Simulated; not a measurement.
**Li$_{3}$TaO$_{4}$: random displacements**

These are results of DFT LDA, scalar-relativistic, plane waves, PAW, not measurements. The runs took a 420 eV cutoff, a Γ-centred 10×10×10 mesh and Gaussian smearing (0.05 eV). Spin–orbit coupling is left out, which matters for the heavy elements here. No spin polarisation. Energies are free energies at this smearing, counted from the undisturbed cell; pressure is positive in compression.

The undisturbed cell (as given, not relaxed at this level, and it needn't be the usual structure):

```xyz
8
Lattice="-2.0648 2.0648 4.3590 2.0648 -2.0648 4.3590 2.0648 2.0648 -4.3590" Properties=species:S:1:pos:R:3 pbc="T T T"
Li    0.0000    0.0000    4.3590
Li    2.0648    0.0000    2.1795
Li    0.0000    2.0648    2.1795
Ta    0.0000    0.0000    0.0000
O     2.0648    0.0000    0.0000
O     0.0000    0.0000    6.7813
O     0.0000    2.0648    0.0000
O     0.0000    0.0000    1.9366
```

The atoms are displaced (Å, in the unstrained cell):

| atom | ux | uy | uz |
| --- | --- | --- | --- |
| Li1 | 0.136 | 0.164 | 0.116 |
| Li2 | 0.043 | -0.080 | -0.428 |
| Li3 | 0.035 | 0.003 | -0.162 |
| Ta4 | 0.140 | -0.211 | -0.030 |
| O5 | 0.014 | -0.122 | -0.044 |
| O6 | -0.379 | 0.158 | 0.292 |
| O7 | 0.065 | -0.068 | 0.200 |
| O8 | -0.053 | 0.154 | 0.055 |

The cell is not strained.

Problem. What are the energy change, the stress and the forces?

Solution. ΔE = 227.5 meV/atom; stress (xx, yy, zz, yz, xz, xy; compression positive) (1.44, -1.47, 11.59, -5.02, 2.47, 1.16) GPa; gap on the mesh 2.03 eV.
| atom | Fx (eV/Å) | Fy | Fz |
| --- | --- | --- | --- |
| Li1 | -0.20 | -1.61 | -0.76 |
| Li2 | -0.04 | 0.28 | 1.99 |
| Li3 | -0.17 | -0.15 | 0.96 |
| Ta4 | 0.60 | 0.82 | 4.48 |
| O5 | -0.97 | 0.07 | 0.99 |
| O6 | 1.25 | 0.65 | -4.79 |
| O7 | 0.05 | 1.00 | -0.92 |
| O8 | -0.52 | -1.06 | -1.94 |

Cost: 1 run of about 2.3 core-minutes, on Intel Xeon Platinum 8488C (Sapphire Rapids) (shared hosts).